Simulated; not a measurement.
One crystal and one scan (energy over volume and axial ratio) at two levels, PBEsol (plane waves to 420 eV, PAW, scalar-relativistic) and PBE (plane waves to 420 eV, PAW, scalar-relativistic), each from its own relaxed cell and both on a Γ-centred 8×8×14 k-mesh. The cell shown is that of PBEsol.

hypothetical WSe₂ (rutile)

```yaml
crystal:
  lattice:
    - [6.15060, 0.00000, 0.00000]
    - [0.00000, 6.15060, 0.00000]
    - [0.00000, 0.00000, 3.31098]
  atoms:
    - { symbol: W, position: [0.50000, 0.50000, 0.50000] }
    - { symbol: W, position: [0.00000, 0.00000, 0.00000] }
    - { symbol: Se, position: [0.78463, 0.78463, 0.50000] }
    - { symbol: Se, position: [0.28463, 0.71537, 0.00000] }
    - { symbol: Se, position: [0.71537, 0.28463, 0.00000] }
    - { symbol: Se, position: [0.21537, 0.21537, 0.50000] }
```

The relaxed cell is deformed in two ways at once: its volume V is scaled, and at that volume it is stretched along z (the c axis of the conventional cell) so that c/a changes. Fractional atomic positions are held.

The energy includes the smearing's −TS. Spin-orbit coupling is left out, though W is heavy. WSe2 is run without spin polarisation. WSe2 was placed on the rutile prototype; in this space group it isn't among the measured cells at hand, so it is a hypothetical phase, unless it forms under other conditions; the measured ambient cells at hand have space group No. 194. WSe2 was relaxed with its symmetry unable to fall. As the atoms are clamped, bonds stretch with the cell, which overstates energies and stresses. With partly filled bands, the response to shear is sensitive to the k mesh, so small differences along c/a are uncertain. Percentages come from the unrounded values. Both scans cover V/V₀ from 0.960 to 1.040 and (c/a)/(c/a)₀ from 0.960 to 1.040.

Results of PBEsol:

- Lattice constant a (Å) = 6.151
- Lattice constant c (Å) = 3.311
- Relaxed volume (Å³/atom) = 20.88
- Modulus against c/a change at fixed volume, (3/4V)·∂²E/∂(ln c/a)² (fit, atoms clamped) (GPa) = 65

Task: What does PBE give for the same quantities?

Result: 
```tsv
quantity	PBE	PBEsol − PBE
Lattice constant a (Å)	6.206	-0.055 (-0.9 %)
Lattice constant c (Å)	3.384	-0.073 (-2.2 %)
Relaxed volume (Å³/atom)	21.73	-0.85 (-3.9 %)
Modulus against c/a change at fixed volume, (3/4V)·∂²E/∂(ln c/a)² (fit, atoms clamped) (GPa)	55	+10 (+17 %)
```

PBEsol gives the higher value for: modulus against c/a change at fixed volume. PBEsol gives the lower value for: lattice constant a; lattice constant c; relaxed volume. Neither level is exact: the differences show how much the result hangs on the functional.

(Under strain, the slope of the energy per volume gives the stress and its curvature an elastic modulus.)
